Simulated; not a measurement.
BAs in space group P6_222 (No. 180; B on 3d, As on 3c) at seven volumes, PBEsol (plane waves, PAW), shape and atoms relaxed at each. One row is withheld.

| V (Å³/atom) | P (GPa) |
|---|---|
| 11.432 | 16.93 |
| 11.809 | 10.38 |
| 12.186 | 4.78 |
| 12.563 | 0.00 |
| 12.940 | -4.08 |
| 13.317 | ? |
| 13.694 | -10.55 |

Problem. Fit the shown pressures and predict the withheld one.

Solution. P = (3/2)B₀(x^(7/2) − x^(5/2))[1 + (3/4)(B′ − 4)(x − 1)] with x = (V₀/V)^(2/3). Least squares on the six rows gives V₀ = 12.563 Å³/atom, B₀ = 147 GPa, B′ = 4.23. At V = 13.317, x = 0.9619 and P = -7.58 GPa. The run itself gave -7.57 GPa.

The start of the workflow was typed in or built on a structure type; neither database checked (COD, Materials Project) lists it. It is not the phase usual at ambient conditions (space group No. 216). The PBEsol relaxation kept the symmetry of its start; of distortions, only those at the zone centre were tested. Its formation energy is positive at this level, so the cell may be metastable or incomplete.

Potentials: the earlier of the program's two PAW sets. The files were generated under PBE; for other functionals the program regenerates the frozen cores, and for LDA and PBEsol the local potential too.
